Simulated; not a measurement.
## Settings compared: Sr₂Ca

Launch command:

```bash
dft run input.yaml --threads 1 --pin off --max-ram 2560MiB --backend cpu --events-out ev --progress --plain --runs-dir out
```

input.yaml:

```yaml
crystal:
  lattice:
    - [5.931762, 0.0, 0.0]
    - [-2.965881, 5.137062, 0.0]
    - [0.0, 0.0, 8.262714]
  atoms:
    - { symbol: Ca, position: [0.5, 0.5, 0.1667] }
    - { symbol: Ca, position: [0.0, 0.5, 0.83337] }
    - { symbol: Ca, position: [0.5, 0.0, 0.50003] }
    - { symbol: Sr, position: [0.8382, 0.1618, 0.1667] }
    - { symbol: Sr, position: [0.6764, 0.8382, 0.83337] }
    - { symbol: Sr, position: [0.8382, 0.6764, 0.50003] }
    - { symbol: Sr, position: [0.1618, 0.8382, 0.1667] }
    - { symbol: Sr, position: [0.3236, 0.1618, 0.83337] }
    - { symbol: Sr, position: [0.1618, 0.3236, 0.50003] }
  symmetry: { tolerance: 0.0003 }
kpoints:
  mp_grid: { grid: [4, 4, 2], shift: [0, 0, 0] }
magnetization:
  spin_polarized: false
scf:
  occupations: { method: fermi_dirac }
hamiltonian:
  pseudopotentials: { kind: paw }
  xc: pbe
basis:
  ecutwfc: 420
output:
  forces: true
  stress: true
  eigenvalues: true
```

Origin of the cell: a known structure type with other elements, at an estimated volume, so it need not be a known compound.

The smearing width isn't typed, so it takes its default of 0.1 eV.

Output of this run (shortened):

```
SCF iter   1: F=—  HF=-26707.521723 eV  Δρ=2.24e-3  dr2=1.38e-2
SCF iter   2: F=—  HF=-26707.527991 eV  Δρ=1.33e-3  dr2=5.14e-3
SCF iter   3: F=—  HF=-26707.528689 eV  Δρ=2.96e-4  dr2=2.85e-4
SCF iter   4: F=—  HF=-26707.528709 eV  Δρ=9.36e-5  dr2=1.38e-5
SCF iter   5: F=—  HF=-26707.528801 eV  Δρ=1.69e-5  dr2=6.43e-7
SCF iter   6: F=-26707.528801 eV  HF=-26707.528801 eV  Δρ=5.25e-6  dr2=6.28e-8
SCF 1 converged in 6 iterations: F = -26707.528801 eV  dr2 = 6.28e-8
SCF converged after 6 iterations
Free energy (F): -26707.528801 eV
Harris-Foulkes:  -26707.528801 eV  (|F-HF|=7.34e-9)
Internal energy: -26707.216395 eV  (E = F + TS)
E sigma→0 (E₀):  -26707.372598 eV
Entropy (-TS):   -0.312406 eV (-34.712 meV/atom)
Fermi energy:    10.276586 eV
--- Per-component energies (eV) ---
  E_band       = -792.894095
  E_kinetic    = 2343.017379
  E_local      = -5597.902029  (includes V_loc(G=0)·N_el)
  E_nonlocal   = 1412.167744
  E_hartree    = 1494.198190
  E_xc         = -1462.271466
  E_vxc        = -1501.008969  (∫ρ·V_xc dr)
  E_paw        = -18744.536115  (= ΣΔE_a)
  E_vpaw       = -437.571041  (= ΣTr[D̂ρ^β])
  E_aug_tail   = -0.000027  (compensation charges beyond the density's cutoff)
  E_ewald      = -6151.890071
  E_smearing   = -0.312406  (= −TS)
  Σ components = -26707.528801   (vs F -26707.528801, Δ=0.00e0)
--- Forces (eV/Å), atoms counted from 1 ---
  atom   1  Ca    -0.000000     0.000000    -0.000000
  atom   2  Ca     0.000000    -0.000000     0.000000
  atom   3  Ca    -0.000000     0.000000     0.000000
  atom   4  Sr    -0.347168     0.200437     0.000000
  atom   5  Sr    -0.347168    -0.200437    -0.000000
  atom   6  Sr     0.000000    -0.400875    -0.000000
  atom   7  Sr     0.347168    -0.200437     0.000000
  atom   8  Sr     0.347168     0.200437    -0.000000
  atom   9  Sr     0.000000     0.400875     0.000000
  max |Σ_I F_I| component: 5.55e-17 eV/Å
--- Stress (GPa, compression-positive) ---
       17.204176      -0.000000      -0.000000
       -0.000000      17.204176      -0.000000
       -0.000000      -0.000000      21.089269
  P = ⅓ Tr σ = 18.4992 GPa (184.992 kbar)
```

The same input was run again with these changes:

1. `scf.lower_state_search` default → "off"; `kpoints.mp_grid.shift` [0, 0, 0] → [0.5, 0.5, 0.5]; `scf.mixing.preconditioner` default → kerker_dos
2. `hamiltonian.dispersion` default → d3bjatm
3. `scf.mixing.preconditioner` default → kerker; `scf.mixing.algorithm` default → broyden; `scf.mixing.beta` default → 0.9
4. `kpoints.mp_grid.grid` [4, 4, 2] → [1, 1, 1]; `scf.max_iter` default → 80

```csv
run,end,SCF iterations,P (GPa),max force component (eV/Å),gap on mesh (eV),moment (μB),ΔE(σ→0) (meV/atom)
base,converged,6,18.50,0.401,none,–,0
1,converged,7,18.51,0.405,none,–,6.64
2,converged,6,16.52,0.399,none,–,–
3,converged,6,18.50,0.401,none,–,0.00
4,converged,8,12.50,0.184,–,–,361.85
```

Energies are compared only where functional, datasets, charge and starting cell are the same.

Not properties of the system: run 4 (one k-point for a small cell).

Caveats of the base run: the k mesh is coarse if the cell is a metal.

Run 1: the k mesh keeps only part of the crystal's symmetry.

The base run ran for 7.2 s on 1 thread of Intel(R) Xeon(R) Platinum 8375C CPU @ 2.90GHz (Ice Lake), on a shared host, peak memory 0.46 GiB, from the program's own first density.
